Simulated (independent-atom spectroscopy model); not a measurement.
AlAg₃: neutron scattering length density

Material: AlAg₃, density 8.685 g/cm³ (from a DFT-relaxed cell). Calculated from tabulated bound coherent scattering lengths (real part) and cross sections, with absorption scaled as 1/v; nuclear scattering only.

Wavelength 1.798 Å.

```
Scattering length density                                : 3.16 × 10⁻⁶ Å⁻²
Critical q                                               : 0.0126 Å⁻¹
Absorption coefficient                                   : 2.84 cm⁻¹
Incoherent coefficient                                   : 0.0261 cm⁻¹
N × coherent cross section (no crystal structure)        : 0.220 cm⁻¹
1/e length, absorption and incoherent                    : 3.49 mm
X-ray scattering length density at Cu Kα (rₑNΣf₁, Henke) : 65.0 × 10⁻⁶ Å⁻²
```
